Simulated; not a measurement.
A relaxation computed with an electronic-structure code, from input to last step.

```yaml
crystal:
  lattice:
    - [0.0, 2.1176672836, -2.1176672836]
    - [4.2353345671, 0.0, 0.0]
    - [-2.1176672836, -4.2353345671, -2.1176672836]
  atoms:
    - { symbol: Ni, position: [1.0, 0.0, 1.0], spin: 1.6 }
    - { symbol: Cu, position: [0.3333333333, 0.3333333333, 0.6666666667] }
    - { symbol: Cu, position: [0.6666666667, 0.6666666667, 0.3333333333] }
    - { symbol: O, position: [0.0, 0.5, 0.0], spin: 0.107 }
    - { symbol: O, position: [0.3333333333, 0.8333333333, 0.6666666667], spin: 0.107 }
    - { symbol: O, position: [0.6666666667, 0.1666666667, 0.3333333333], spin: 0.107 }
basis:
  ecutwfc: 420
kpoints:
  mp_grid: { grid: [12, 12, 12] }
hamiltonian:
  xc: pbe
scf:
  occupations: { method: gaussian, width: 0.1 }
output:
  forces: true
  stress: true
  eigenvalues: true
  populations: true
magnetization:
  spin_polarized: true
relax:
  adjacent_minimum: "off"
  f_tol: 0.015
  max_steps: 60
  cell: { stress_tol: 0.15 }
```

```bash
dft run input.yaml --threads 1 --pin off --max-ram 2560MiB --backend cpu --events-out ev --progress --plain --runs-dir out
```

The calculation used DFT PBE, scalar-relativistic, plane waves, PAW.

Of 9 frames 8 are shown, positions in Å and forces in eV/Å; the SCF threshold varies from step to step. Steps run on the plane waves of an earlier cell, with a Pulay correction in the pressure. The basis is chosen afresh for the last frame, the zero of the energies, and at times for earlier ones too; energy and pressure step there, also at an unchanged geometry.

```xyz
6
Lattice="0.0000 2.1177 -2.1177 4.2353 0.0000 0.0000 -2.1177 -4.2353 -2.1177" Properties=species:S:1:pos:R:3:forces:R:3 pbc="T T T" step=1 free_energy_over_end_meV_per_atom=10.66 pressure_GPa=-0.60
Ni   -2.1177   -2.1177   -4.2353    0.0000    0.0000    0.0000
Cu    0.0000   -2.1177   -2.1177    0.0000   -0.0463   -0.0463
Cu    2.1177    0.0000   -2.1177    0.0000    0.0463    0.0463
O     2.1177    0.0000    0.0000    0.0000    0.0000    0.0000
O     2.1177   -2.1177   -2.1177    0.0000   -0.4214   -0.4214
O     0.0000    0.0000   -2.1177    0.0000    0.4214    0.4214
6
Lattice="0.0000 2.1187 -2.1187 4.2300 0.0000 0.0000 -2.1150 -4.2329 -2.1142" Properties=species:S:1:pos:R:3:forces:R:3 pbc="T T T" step=2 free_energy_over_end_meV_per_atom=6.94 pressure_GPa=-0.35
Ni   -2.1150   -2.1142   -4.2329    0.0000    0.0000    0.0000
Cu    0.0000   -2.1123   -2.1123    0.0000   -0.0626   -0.0626
Cu    2.1150   -0.0019   -2.1205    0.0000    0.0626    0.0626
O     2.1150    0.0000    0.0000    0.0000    0.0000    0.0000
O     2.1150   -2.1302   -2.1302    0.0000   -0.3338   -0.3338
O     0.0000    0.0160   -2.1027    0.0000    0.3338    0.3338
6
Lattice="0.0000 2.1218 -2.1218 4.2043 0.0000 0.0000 -2.1021 -4.2564 -2.1346" Properties=species:S:1:pos:R:3:forces:R:3 pbc="T T T" step=3 free_energy_over_end_meV_per_atom=0.67 pressure_GPa=-0.51
Ni   -2.1021   -2.1346   -4.2564    0.0000    0.0000    0.0000
Cu    0.0000   -2.1287   -2.1287    0.0000   -0.0060   -0.0060
Cu    2.1021   -0.0059   -2.1277    0.0000    0.0060    0.0060
O     2.1021    0.0000    0.0000    0.0000    0.0000    0.0000
O     2.1021   -2.2012   -2.2012    0.0000    0.0113    0.0113
O     0.0000    0.0666   -2.0552    0.0000   -0.0113   -0.0113
6
Lattice="0.0000 2.1183 -2.1183 4.1660 0.0000 0.0000 -2.0830 -4.2604 -2.1421" Properties=species:S:1:pos:R:3:forces:R:3 pbc="T T T" step=4 free_energy_over_end_meV_per_atom=0.10 pressure_GPa=1.21
Ni   -2.0830   -2.1421   -4.2604    0.0000    0.0000    0.0000
Cu    0.0000   -2.1337   -2.1337    0.0000    0.0070    0.0070
Cu    2.0830   -0.0084   -2.1267    0.0000   -0.0070   -0.0070
O     2.0830    0.0000    0.0000    0.0000    0.0000    0.0000
O     2.0830   -2.2060   -2.2060    0.0000    0.0102    0.0102
O     0.0000    0.0639   -2.0544    0.0000   -0.0102   -0.0102
6
Lattice="0.0000 2.1245 -2.1245 4.1592 0.0000 0.0000 -2.0796 -4.2781 -2.1536" Properties=species:S:1:pos:R:3:forces:R:3 pbc="T T T" step=5 free_energy_over_end_meV_per_atom=0.05 pressure_GPa=0.14
Ni   -2.0796   -2.1536   -4.2781    0.0000    0.0000    0.0000
Cu    0.0000   -2.1437   -2.1437    0.0000   -0.0009   -0.0009
Cu    2.0796   -0.0099   -2.1344    0.0000    0.0009    0.0009
O     2.0796    0.0000    0.0000    0.0000    0.0000    0.0000
O     2.0796   -2.2161   -2.2161    0.0000   -0.0042   -0.0042
O     0.0000    0.0625   -2.0620    0.0000    0.0042    0.0042
6
Lattice="0.0000 2.1268 -2.1268 4.1521 0.0000 0.0000 -2.0761 -4.2846 -2.1578" Properties=species:S:1:pos:R:3:forces:R:3 pbc="T T T" step=6 free_energy_over_end_meV_per_atom=0.08 pressure_GPa=0.00
Ni   -2.0761   -2.1578   -4.2846    0.0000    0.0000    0.0000
Cu    0.0000   -2.1475   -2.1475    0.0000   -0.0013   -0.0013
Cu    2.0761   -0.0102   -2.1370    0.0000    0.0013    0.0013
O     2.0761    0.0000    0.0000    0.0000    0.0000    0.0000
O     2.0761   -2.2212   -2.2212    0.0000   -0.0015   -0.0015
O     0.0000    0.0634   -2.0634    0.0000    0.0015    0.0015
6
Lattice="0.0000 2.1268 -2.1268 4.1521 0.0000 0.0000 -2.0761 -4.2846 -2.1578" Properties=species:S:1:pos:R:3:forces:R:3 pbc="T T T" step=7 free_energy_over_end_meV_per_atom=0.02 pressure_GPa=0.00
Ni   -2.0761   -2.1578   -4.2846    0.0000    0.0000    0.0000
Cu    0.0000   -2.1475   -2.1475    0.0000   -0.0015   -0.0015
Cu    2.0761   -0.0102   -2.1370    0.0000    0.0015    0.0015
O     2.0761    0.0000    0.0000    0.0000    0.0000    0.0000
O     2.0761   -2.2212   -2.2212    0.0000   -0.0014   -0.0014
O     0.0000    0.0634   -2.0634    0.0000    0.0014    0.0014
6
Lattice="0.0000 2.1284 -2.1284 4.1426 0.0000 0.0000 -2.0713 -4.2912 -2.1628" Properties=species:S:1:pos:R:3:forces:R:3 pbc="T T T" step=9 free_energy_over_end_meV_per_atom=0.00 pressure_GPa=0.00
Ni   -2.0713   -2.1628   -4.2912    0.0000    0.0000    0.0000
Cu    0.0000   -2.1519   -2.1519    0.0000   -0.0001   -0.0001
Cu    2.0713   -0.0109   -2.1393    0.0000    0.0001    0.0001
O     2.0713    0.0000    0.0000    0.0000    0.0000    0.0000
O     2.0713   -2.2265   -2.2265    0.0000   -0.0003   -0.0003
O     0.0000    0.0637   -2.0647    0.0000    0.0003    0.0003
```

Time: 15 min on 1 thread of Intel(R) Xeon(R) Platinum 8488C (Sapphire Rapids), on a shared host, peak memory 1.2 GiB.

